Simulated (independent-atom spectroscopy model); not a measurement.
Simulated characterisation of LaMnSi

Density 5.538 g/cm³ (from a DFT-relaxed cell); formula mass 222 g/mol; mass fractions La 62.6 %, Mn 24.8 %, Si 12.7 %.

**Electron-excited X-ray lines.** Line intensities are computed for a thin foil, without absorption or detector efficiency. Only a fixed set of main lines is modelled (Kα, Kβ; from Sc Lℓ, Lη, Lα, Lβ1-4,6,15, Lγ1-3; from Gd Mα and Mβ, which are rough), and Siegbahn partners within 80 eV are merged at their weighted mean. Lines under 0.5 % are left out.

Conditions: 200 keV beam, spectrum up to 10 keV.

```
energy (keV)  assignment  relative intensity
       0.556       Mn Lℓ                 8.4
       0.568       Mn Lη                 2.5
       0.637    Mn Lα1,2                63.2
       0.648      Mn Lβ1                19.5
       0.720    Mn Lβ3,4                 3.8
       1.740    Si Kα1,2                83.6
       1.836    Si Kβ1,3                 2.3
       4.121       La Lℓ                 3.5
       4.529       La Lη                 1.1
       4.649    La Lα1,2                90.7
       5.042      La Lβ1                40.2
       5.062      La Lβ4                 6.2
       5.143      La Lβ3                 9.5
       5.212      La Lβ6                0.80
       5.384   La Lβ2,15                14.8
       5.792      La Lγ1                 6.7
       5.895    Mn Kα1,2               100.0
       6.069    La Lγ2,3                 3.7
       6.490    Mn Kβ1,3                13.4
```

**Electron mean free paths.** Computed with TPP-2M (inelastic) and free-atom Dirac partial waves (elastic, transport); the effective attenuation length for overlayers is L = λ(1 − 0.738 ω) with albedo ω = λ/(λ + λ_tr). The TPP-2M gap parameter is set to 0, which shortens the paths if the solid is an insulator. Both formulas are extrapolated above 2 keV.

TPP-2M valence count per formula unit: 20; free-electron plasmon energy 20.3 eV.

```
energy (eV)  inelastic λ (nm)  elastic (nm)  transport (nm)  albedo  attenuation length (nm)
        200             0.668         0.390            1.33   0.335                    0.503
        500              1.19         0.621            2.87   0.292                    0.930
        700              1.51         0.744            4.12   0.268                     1.21
        828              1.71         0.817            5.02   0.254                     1.39
       1200              2.26          1.01            7.87   0.223                     1.89
       3000              4.68          1.75            26.8   0.149                     4.17
       8000              10.6          3.38             115   0.084                     9.91
       9040              11.7          3.67             138   0.078                     11.0
```

**X-ray fluorescence.** Simulated primary fluorescence of a thick homogeneous sample (Sherman equation, xraylib cascade cross sections); no secondary enhancement or detector response. Only a fixed set of main lines is modelled (Kα, Kβ; from Sc Lℓ, Lη, Lα, Lβ1-4,6,15, Lγ1-3; from Gd Mα and Mβ, which are rough), and Siegbahn partners within 80 eV are merged at their weighted mean. Lines under 1 keV or 0.3 % are left out.

Conditions: 17.479 keV photons, incidence 45°, take-off 45° from the surface.

| energy (keV) | assignment | relative intensity | depth (μm) |
| --- | --- | --- | --- |
| 1.740 | Si Kα1,2 | 0.31 | 0.47 |
| 4.121 | La Lℓ | 2.3 | 3.2 |
| 4.529 | La Lη | 1.2 | 3.9 |
| 4.649 | La Lα1,2 | 78.0 | 4.2 |
| 5.042 | La Lβ1 | 54.8 | 5.0 |
| 5.062 | La Lβ4 | 12.1 | 5.1 |
| 5.143 | La Lβ3 | 19.3 | 5.2 |
| 5.212 | La Lβ6 | 0.89 | 5.4 |
| 5.384 | La Lβ2,15 | 17.7 | 5.8 |
| 5.792 | La Lγ1 | 5.9 | 3.2 |
| 5.895 | Mn Kα1,2 | 100.0 | 2.6 |
| 6.069 | La Lγ2,3 | 4.0 | 2.8 |
| 6.490 | Mn Kβ1,3 | 14.8 | 2.9 |

The depth is the 1/e sampling depth of each line in this geometry.

**Photoelectron survey.** Peak areas are calculated for a homogeneous solid (computed cross sections, dipole angular factors, TPP-2M paths, tabulated binding energies of the elements, no chemical shifts). The TPP-2M gap parameter is set to 0, which shortens the paths if the solid is an insulator. Listed are full shells bound by more than 14 eV, with kinetic energy above 150 eV and area above 1 % of the strongest (a doublet is listed only if both partners pass the cuts on binding and kinetic energy, and then whole if its stronger partner passes 1 %); Auger lines and the 2s levels of N, O and F are left out, and shallow levels are bands in real solids.

Conditions: photon energy 1486.7 eV, 45° between source and analyser.

```tsv
binding energy (eV)	assignment	relative intensity
16.8	La 5p3/2	2.8
19.3	La 5p1/2	1.4
34.3	La 5s	1.4
47.2	Mn 3p	8.9
82.3	Mn 3s	3.8
99.2	Si 2p3/2	3.5
99.8	Si 2p1/2	1.8
102.5	La 4d5/2	23.7
105.3	La 4d3/2	16.4
149.7	Si 2s	5.2
196.0	La 4p3/2	16.0
205.8	La 4p1/2	7.7
274.7	La 4s	6.0
638.7	Mn 2p3/2	37.3
649.9	Mn 2p1/2	19.2
769.1	Mn 2s	14.5
836.0	La 3d5/2	100.0
853.0	La 3d3/2	68.2
1128.0	La 3p3/2	29.0
1209.0	La 3p1/2	11.3
```
